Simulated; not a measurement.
ZnO (rock salt, space group No. 225) at seven volumes, the unnamed program at the PBE level (PAW), scaled uniformly. One row is withheld.

```tsv
V (Å³/atom)	P (GPa)	gap on the k-mesh (eV)
9.233	19.33	1.22
9.538	11.80	1.06
9.842	5.42	0.91
10.147	0.02	0.77
10.451	-4.55	0.64
10.755	-8.42	0.52
11.060	?	?
```

Problem. Fit the shown pressures and predict the withheld one.

Solution. P = (3/2)B₀(x^(7/2) − x^(5/2))[1 + (3/4)(B′ − 4)(x − 1)] with x = (V₀/V)^(2/3). Least squares on the six rows gives V₀ = 10.148 Å³/atom, B₀ = 165 GPa, B′ = 4.50. At V = 11.060, x = 0.9442 and P = -11.71 GPa. The run itself gave -11.70 GPa.

Problem. Do the same for the gap.

Solution. A parabola in y = ln(V/V₀) gives E_g = 0.77 + (-4.5)y + (3)y² eV; at y = 0.0861 that is 0.41 eV. The run gave 0.41 eV.

Space group Fm-3m (rock salt). This is a known high-pressure phase of the composition, computed here at zero pressure and temperature. Symmetry was held in the PBE relaxation; its stability against distortions is not shown here. The volume moved by 21 % from the start of the relaxation.

Potentials: the later of the program's two PAW sets.
